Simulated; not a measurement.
NbIr:
```
CELL_PARAMETERS angstrom
      0.00000     2.60675     2.60675
      2.60675     0.00000     2.60675
      2.60675     2.60675     0.00000
ATOMIC_POSITIONS crystal
  Ir 0.00000 0.00000 0.00000
  Nb 0.50000 0.50000 0.50000
```

Relaxed with PBEsol.

Task: Decompose the optical modes at the zone centre into irreducible representations, and say which are infrared and Raman allowed.

Result: Point group m-3m: Γ_opt = T1u. Infrared: T1u. Raman: none.

Task: Assign frequencies (DFPT, DFT-PBEsol with PAW potentials).

Result: T1u 128 cm⁻¹.

Space group Fm-3m (rock salt). The start of the workflow was typed in or built on a structure type; neither database checked (COD, Materials Project) lists it. COD files the formula under space group No. 123, so this cell is another polymorph or a model. Whether it is the stable phase at ambient conditions was not checked. The PBEsol relaxation kept the symmetry of its start. At this level the phase is mechanically unstable. No spin polarisation was allowed. As this level gives no gap, phonon frequencies hold no LO–TO term and depend on the k-mesh and smearing (Fermi–Dirac, 0.1 eV here). Spin–orbit coupling is left out wherever it is not named.

Potentials: the earlier of the program's two PAW sets. The files were generated under PBE; for other functionals the program regenerates the frozen cores, and for LDA and PBEsol the local potential too.
